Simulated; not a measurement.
Phonons of a relaxed structure of Zr by density-functional perturbation theory (low response-accuracy setting, no LO–TO term) at Γ and zone-boundary points with q components 0 or ½ of the primitive reciprocal vectors. Level of theory: PBE (plane waves to 420 eV, PAW, scalar-relativistic). Γ-centred k-mesh 18×18×10, Fermi–Dirac smearing 0.05 eV. The values are rounded to 5 cm⁻¹; in metals and narrow-gap cells they move by 10 % and more with mesh and smearing.

```
Zr
1.0
    3.23163     0.00000     0.00000
   -1.61581     2.79867     0.00000
    0.00000     0.00000     5.17377
Zr
2
Direct
  0.66667   0.33333   0.75000
  0.33333   0.66667   0.25000
```

Space group P6₃/mmc (No. 194), hcp (Mg type).

```csv
q,wavenumbers (cm⁻¹; i marks imaginary)
Γ,"0 (×3), 75 (×2), 145"
"M (½, 0, 0)","75 (×2), 150, 155, 175 (×2)"
"A (0, 0, ½)","50 (×4), 135 (×2)"
"L (½, 0, ½)","120 (×2), 125 (×2), 185 (×2)"
```

Task: What do these wavenumbers say about the structure?

Result: No instability shows at these points (nothing beyond 15i cm⁻¹, the threshold used here). Other wavevectors were not sampled, so this does not prove stability.

No spin polarisation in the result.
